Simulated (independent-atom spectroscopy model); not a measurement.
Calculated: specular X-ray reflectivity by Parratt recursion with Névot-Croce roughness and Henke factors; no beam divergence or background; θ is the grazing angle of incidence, not 2θ. Photon energy 10000 eV (λ = 1.2398 Å).

**Question.** A film of GaP lies on Si (density 2.33 g/cm³, roughness 0.93 nm). What thickness, density and surface roughness give this curve?

(θ (°), log₁₀ R): (0.060, -0.01), (0.070, -0.01), (0.080, -0.01), (0.090, -0.01), (0.100, -0.01), (0.110, -0.01), (0.120, -0.01), (0.130, -0.01), (0.140, -0.02), (0.150, -0.02), (0.160, -0.02), (0.170, -0.03), (0.180, -0.03), (0.190, -0.04), (0.200, -0.08), (0.210, -0.38), (0.220, -0.67), (0.230, -0.71), (0.240, -1.22), (0.250, -1.22), (0.260, -1.09), (0.270, -1.27), (0.280, -1.66), (0.290, -1.71), (0.300, -1.54), (0.310, -1.56), (0.320, -1.77), (0.330, -2.08), (0.340, -2.08), (0.350, -1.92), (0.360, -1.90), (0.370, -2.05), (0.380, -2.32), (0.390, -2.45), (0.400, -2.32), (0.410, -2.22), (0.420, -2.27), (0.430, -2.45), (0.440, -2.68), (0.450, -2.72)

**Answer.** The curve was made with thickness 54 nm, density 3.57 g/cm³ and roughness 0.6 nm. In a fit the fringe spacing fixes the thickness, the fringe contrast, and the critical angle where the film's is the higher one, the density, and the decay at high angle the roughness.
